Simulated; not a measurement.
A starting guess for TiTe2:

```xyz
3
Lattice="0.0000 3.2638 3.2638 3.2638 0.0000 3.2638 3.2638 3.2638 0.0000" Properties=species:S:1:pos:R:3 pbc="T T T"
Ti     0.0000     0.0000     0.0000
Te     1.6319     1.6319     1.6319
Te     4.8957     4.8957     4.8957
```

Task: What pressure does the unnamed program at the PBE level (PAW) find here?

Result: 13.6 GPa.

Task: Cell and atoms are relaxed under the start's symmetry. What changes?

Result: The volume grows by 16.6 % and the energy changes by -139 meV/atom; space group Fm-3m. Structure at the end of this first relaxation, on a coarse k-mesh:
```xyz
3
Lattice="0.0000 3.4349 3.4349 3.4349 0.0000 3.4349 3.4349 3.4349 0.0000" Properties=species:S:1:pos:R:3 pbc="T T T"
Ti     0.0000     0.0000     0.0000
Te     1.7175     1.7175     1.7175
Te     5.1524     5.1524     5.1524
```

A made-up cell: these elements were put on the sites of a structure type; neither database checked (COD, Materials Project) lists it. COD files the formula under space group No. 164, so this cell is another polymorph or a model. Whether it is the stable phase at ambient conditions was not checked. The PBE relaxation kept the symmetry of its start; whether a distortion lowers the energy is not shown. The run is not spin-polarised. Spin–orbit coupling is left out wherever it is not named.

Potentials: the later of the program's two PAW sets.
